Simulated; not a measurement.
NiC:
```yaml
crystal:
  lattice:
    - [0.00000, 2.03397, 2.03397]
    - [2.03397, 0.00000, 2.03397]
    - [2.03397, 2.03397, 0.00000]
  atoms:
    - { symbol: Ni, position: [0.00000, 0.00000, 0.00000] }
    - { symbol: C, position: [0.50000, 0.50000, 0.50000] }
```

Relaxed with PBE. Special points in fractions of this cell's reciprocal vectors: Γ (0.000, 0.000, 0.000); X (0.500, 0.000, 0.500); U (0.625, 0.250, 0.625); K (0.375, 0.375, 0.750); L (0.500, 0.500, 0.500); W (0.500, 0.250, 0.750).

Question: List the highest band energies below the Fermi level at these points for PBE (plane waves, PAW).

Answer: In eV from the Fermi level; about four levels below (degenerate sets whole), none deeper than 8.9 eV; … stands for higher levels left out, even where they lie close to the Fermi level (0.11 eV at X); points with the same levels are listed once.

```tsv
k	below	above
Γ	-3.13 -3.13 -3.13 -2.83 -2.83	…
X	-1.85 -1.85 -1.61 -1.61	…
U	-4.17 -2.09 -2.01 -1.31	0.06 …
L	-5.06 -5.06 -2.13 -2.13 -1.05	…
W	-1.85 -1.36 -1.36 -0.31	…
```

Space group Fm-3m (rock salt). The start of the workflow was typed in or built on a structure type; neither database checked (COD, Materials Project) lists it. Its standing as an ambient phase is unchecked. Symmetry was held in the PBE relaxation; whether a distortion lowers the energy is not shown. The workflow began spin-polarised and lost its moments. Its formation energy is positive at this level, so the cell may be metastable or incomplete.

Potentials: the earlier of the program's two PAW sets.
